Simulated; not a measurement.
The relaxed structure here is a generated cell of HfO2: the first start was made by placing the elements on the sites of a structure type, and the end was not matched to a known phase here, so it may be hypothetical. Known forms of HfO2 include space group No. 14, 29, 137, 225.

The end point of a relaxation of HfO$_{2}$. Space group Fd-3m (No. 227), cubic Laves (MgCu2 type). The numbers are results of r2SCAN (plane waves to 500 eV, PAW, scalar-relativistic), not measurements.

Space group Fd-3m, origin choice 1 (No. 227); a = b = c = 6.3350 Å, α = β = γ = 90.00°

```
atom  site  symmetry       x       y       z
----  ----  --------  ------  ------  ------
O      16c      .-3m  0.1250  0.1250  0.1250
Hf      8b      -43m  0.5000  0.5000  0.5000
```
(The calculation used a cell of 6 atoms; values per cell refer to that cell.)

For HfO2, the volume per atom is 10.59 Å³ and the density is 11.00 g/cm³. The band gap is no gap (metallic) and the density of states at the Fermi level is about 1.4 states/eV/atom (0.05 eV Fermi–Dirac broadening, 13×13×13 k-mesh). The shortest distances is O–O 2.24 Å; Hf–O 2.63 Å; Hf–Hf 2.74 Å and the k-mesh is 13×13×13.

Band energies at high-symmetry points (eV from the Fermi level; labels of this space group; no spin-orbit coupling), from −5 eV up to 3.1 eV:

| point | energies |
|---|---|
| Γ | -1.03 -1.03 -1.03 -0.44 0.11 0.11 0.11 0.51 0.51 0.51 |
| X | -4.47 -4.47 -4.15 -4.15 -3.52 -3.52 -3.24 -3.24 -0.43 -0.43 0.11 0.11 1.13 1.13 3.08 3.08 |
| U | -4.80 -4.60 -3.87 -2.75 -2.74 -2.29 -0.65 -0.53 0.06 0.08 0.98 1.63 2.12 |
| K | -4.80 -4.60 -3.87 -2.75 -2.74 -2.29 -0.65 -0.53 0.06 0.08 0.98 1.63 2.12 |
| L | -4.96 -4.64 -4.64 -4.02 -4.02 -2.55 -0.99 -0.97 0.17 0.17 1.22 1.22 1.83 2.27 2.27 |
| W | -4.45 -4.45 -3.54 -3.54 -2.30 -2.30 -0.40 -0.40 -0.20 -0.20 1.30 1.30 2.54 2.54 |

No spin polarisation in the result. A magnetic state may lie lower. No Hubbard U is applied.

The run could not lose the symmetry of its start: the end is stationary, and may be a saddle point rather than a minimum.

All atoms sit on sites fixed by symmetry, so only the cell could relax.
